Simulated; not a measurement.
**How far is this BC₂ from the hull?**

These are results of DFT PBE, scalar-relativistic, plane waves, PAW, not measurements. Settings: cutoff 420 eV, Γ-centred meshes spaced at most about 0.3 Å⁻¹, and about 0.25 Å⁻¹ or finer for metals (2π included), Gaussian smearing. No spin polarisation.

The zero of energy is the elements' standard structures at the same level; no fitted shifts are applied.

Temperature and zero-point effects are left out. The reference form of C is held partly by dispersion forces, which this level lacks.

The competitors are the elements and 3 reference phases of this chemical system (from databases or known types: B13C2, B4C, B6C), relaxed at the same level; other known phases may be missing.

The candidate was reached from: 3-, 6-connected net, elements by coordination.

```
B C
1.0
     2.67680    0.00000    0.00000
     0.00000    2.67680    0.00000
     0.00000    0.00000    6.48296
B C
2 4
Direct
  0.50000 0.50000 0.75000
  0.50000 0.50000 0.25000
  0.50000 0.00000 0.60406
  0.00000 0.50000 0.89594
  0.00000 0.50000 0.10406
  0.50000 0.00000 0.39594
```

The lowest competing mixture at this composition:

| phase | space group | source | share of atoms | ΔE_f (eV/atom) |
| --- | --- | --- | --- | --- |
| C | - | element | 0.5833 | -0.0002 |
| B4C | Cm (No. 8) | Materials Project | 0.4167 | -0.100 |

The lowest database cell of C (-0.0002) lies slightly below the reference, hence the non-zero entry.

**Question.** What are the hull's energy here, the candidate's formation energy and its margin?

**Answer.** The hull lies at -0.042 eV/atom, the weighted sum of the last column. The candidate has 0.598 eV/atom, which is 0.64 eV/atom above it. The candidate matches no cell in the subsets of the Crystallography Open Database and the Materials Project at hand. A phase this far over the hull is unlikely to be made. It holds C–C pairs (shortest 1.35 Å).
